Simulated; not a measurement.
## Pressure against volume in Be3AgRh4

It was reached by relaxing an invented guess, and it needn't be the stable form of this composition.

The calculation used DFT PBE, scalar-relativistic, plane waves, PAW. Cutoff 420 eV, Γ-centred 12×12×2 mesh (8-atom cell), Gaussian smearing of 0.10 eV, no spin polarisation.

```
Be Ag Rh
1.0
     2.75359    0.00000    0.00000
    -1.37679    2.38467    0.00000
     0.00000    0.00000   15.13391
Be Ag Rh
3 1 4
Direct
  0.66667 0.33333 0.50000
  0.33333 0.66667 0.27126
  0.33333 0.66667 0.72874
  0.66667 0.33333 0.00000
  0.00000 0.00000 0.16099
  0.00000 0.00000 0.61360
  0.00000 0.00000 0.38640
  0.00000 0.00000 0.83901
```

The cell was set to several volumes, with shape and atoms relaxed at each where symmetry leaves them free. Pressure is positive in compression, and energies count from the lowest row. No row has a gap on its mesh.

| row | V (Å³/atom) | P (GPa) | ΔE (meV/atom) |
| --- | --- | --- | --- |
| 1 | 10.931 | 31.20 | 128.0 |
| 2 | 11.304 | ? | ? |
| 3 | 11.677 | 12.90 | 28.1 |
| 4 | 12.049 | 5.89 | 6.6 |
| 5 | 12.422 | 0.01 | 0.0 |
| 6 | 12.795 | -4.90 | 5.9 |
| 7 | 13.167 | -8.95 | 22.3 |
| 8 | 13.664 | -13.16 | 57.0 |

Question: Find B = −V·ΔP/ΔV from rows 4 and 6 and from rows 1 and 3, and from the two its slope B′ and its value B0 at zero pressure.

Answer: Rows 4 and 6 give −(12.049 + 12.795)/2 × (-4.90 − (5.89))/(12.795 − 12.049) = 179.7 GPa at a mean pressure of 0.49 GPa. Rows 1 and 3 give −(10.931 + 11.677)/2 × (12.90 − (31.20))/(11.677 − 10.931) = 277.3 GPa at a mean pressure of 22.05 GPa. So B′ = (277.3 − 179.7)/(22.05 − (0.49)) = 4.53 and B0 = 179.7 − 4.53 × (0.49) = 177.5 GPa. A third-order Birch–Murnaghan fit to all the energies gives B0 = 177.6 GPa and B′ = 5.0.

Question: Estimate the pressure and energy of row 2.

Answer: From row 5, V0 = 12.422 × (1 + (0.01)/177.5) = 12.423 Å³/atom. Murnaghan's form P = (B0/B′)·[(V0/V)^B′ − 1] gives (177.5/4.53) × [(12.423/11.304)^4.53 − 1] = 20.91 GPa; the computed pressure is 21.26 GPa, so the estimate is off by -0.35 GPa. The work of compression from row 3, with the mean of the two pressures, gives ΔE = 28.1 + (20.91 + 12.90)/2 × (11.677 − 11.304)/160.2 × 1000 = 67.5 meV/atom (1 eV/Å³ = 160.2 GPa); the computed value is 67.4 meV/atom.

The cell is a metal run without spin; a magnetic state may lie lower. All volumes keep the k mesh of the relaxed cell. A later test with randomly moved atoms came back to the same energy, though modes that don't fit the test's cell weren't probed.

Cost: 9 of the runs behind this (inputs of 8 atoms; 1 unconverged or failed) lasted 40 s to 1.8 min of wall time each (median 49 s), on one thread of Intel Xeon Platinum 8488C (Sapphire Rapids). Of these: PBE fixed-volume relaxation (7 runs), 40 to 81 s each; PBE cell relaxation, 74 s. Launch command: `dft run input.yaml --threads 1 --pin off --max-ram 2560MiB --backend cpu --events-out ev --progress --plain --runs-dir out`. Each time covers all that its run computed. The hosts were shared, and the program was a development build.
